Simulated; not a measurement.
Relaxed IrO2 (rutile):

```xyz
6
Lattice="4.5293 0.0000 0.0000 0.0000 4.5293 0.0000 0.0000 0.0000 3.1799" Properties=species:S:1:pos:R:3 pbc="T T T"
Ir     0.0000     0.0000     0.0000
Ir     2.2647     2.2647     1.5900
O      1.3970     1.3970     0.0000
O      3.6617     0.8676     1.5900
O      0.8676     3.6617     1.5900
O      3.1323     3.1323     0.0000
```

In this cell atom 1 (Ir, nearest neighbour O at 1.976 Å; its periodic images, 3.2 Å or more away, move with it) is moved by s along Cartesian [110], unit vector (0.707, 0.707, 0.000); all other atoms and the cell stay fixed.

Calculation: PBE (plane waves to 420 eV, PAW, scalar-relativistic). k mesh 8×8×12 (Γ-centred), Fermi-Dirac smearing 0.05 eV. E stands for the smeared free energy. Left out: 4 of 11 points, with atoms too close for the PAW data. With partly filled bands, energies and forces of such displacements shift with the k mesh and the smearing. IrO2 is run without spin polarisation and with no Hubbard U. IrO2 was relaxed with its symmetry unable to fall. Spin-orbit coupling is left out, though Ir is heavy. The PAW data are the program's earlier set. The zero of ΔE is the undisplaced structure. The last digit holds for this mesh only.

| s (Å) | ΔE (meV/cell) |
|---|---|
| -0.354 | 2504.0 |
| -0.236 | 982.4 |
| -0.118 | 227.4 |
| 0.000 | 0.0 |
| 0.118 | 227.4 |
| 0.236 | 982.4 |
| 0.354 | 2504.0 |

Question: What force constant k = d²E/ds² at s = 0 does the table give?

Answer: 32 eV/Å². It is the second difference of the nearest points, corrected with the next pair.

Question: With k = 31.74 eV/Å² from the forces, is the well harmonic out to s = 0.354 Å?

Answer: ½ks² = 1989 meV/cell against the computed 2504 meV/cell, so the well is stiffer than harmonic there.

(For displaced atoms, the force is minus the slope of the energy, and its curvature is a force constant, which sets phonon frequencies.)
